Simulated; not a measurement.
## Pressure against volume in RuW

The structure comes from a generated guess, relaxed at this level; another structure or a mixture of phases may lie lower.

All numbers below come from an electronic-structure code, DFT PBE, scalar-relativistic, plane waves, PAW. Plane waves to 420 eV, a 20×20×14 mesh through Γ for the 2-atom cell and 0.10 eV Gaussian smearing; no spin polarisation.

```
Ru W
1.0
     2.79783    0.00000    0.00000
     0.00000    2.79783    0.00000
     0.00000    0.00000    3.83072
Ru W
1 1
Direct
  0.50000 0.50000 0.50000
  0.00000 0.00000 0.00000
```

The cell was set to several volumes, with shape and atoms relaxed at each where symmetry leaves them free. Pressure is positive in compression, and energies count from the lowest row. No row has a gap on its mesh.

| row | V (Å³/atom) | P (GPa) | ΔE (meV/atom) |
| --- | --- | --- | --- |
| 1 | 13.194 | 51.15 | 256.1 |
| 2 | 13.644 | 35.10 | 135.7 |
| 3 | 14.094 | ? | ? |
| 4 | 14.543 | 9.86 | 13.4 |
| 5 | 14.993 | -0.01 | 0.0 |
| 6 | 15.443 | -8.39 | 12.2 |
| 7 | 15.893 | -15.50 | 46.0 |
| 8 | 16.492 | -23.30 | 119.3 |

Question: Find B = −V·ΔP/ΔV from rows 4 and 6 and from rows 1 and 2, and from the two its slope B′ and its value B0 at zero pressure.

Answer: Rows 4 and 6 give −(14.543 + 15.443)/2 × (-8.39 − (9.86))/(15.443 − 14.543) = 304.0 GPa at a mean pressure of 0.73 GPa. Rows 1 and 2 give −(13.194 + 13.644)/2 × (35.10 − (51.15))/(13.644 − 13.194) = 478.6 GPa at a mean pressure of 43.12 GPa. So B′ = (478.6 − 304.0)/(43.12 − (0.73)) = 4.12 and B0 = 304.0 − 4.12 × (0.73) = 301.0 GPa. A third-order Birch–Murnaghan fit to all the energies gives B0 = 302.4 GPa and B′ = 4.4.

Question: Estimate the pressure and energy of row 3.

Answer: From row 5, V0 = 14.993 × (1 + (-0.01)/301.0) = 14.993 Å³/atom. Murnaghan's form P = (B0/B′)·[(V0/V)^B′ − 1] gives (301.0/4.12) × [(14.993/14.094)^4.12 − 1] = 21.20 GPa; the computed pressure is 21.46 GPa, so the estimate is off by -0.26 GPa. The work of compression from row 4, with the mean of the two pressures, gives ΔE = 13.4 + (21.20 + 9.86)/2 × (14.543 − 14.094)/160.2 × 1000 = 56.9 meV/atom (1 eV/Å³ = 160.2 GPa); the computed value is 56.9 meV/atom.

Spin–orbit coupling, which can matter for W, is left out. All volumes keep the k mesh of the relaxed cell. A structure relaxed within its symmetry needn't be a true minimum.

Wall time of the runs with 2 atoms in the input, where recorded: PBE fixed-volume relaxation (7 runs), 27 to 41 s each; PBE cell relaxation, 52 s. They ran on one thread of Arm Neoverse V2. Launch command: `dft run input.yaml --threads 1 --pin off --max-ram 2560MiB --backend cpu --events-out ev --progress --plain --runs-dir out`. The times give a sense of scale, and aren't a controlled comparison. The hosts were shared with other jobs. The program was a development build.
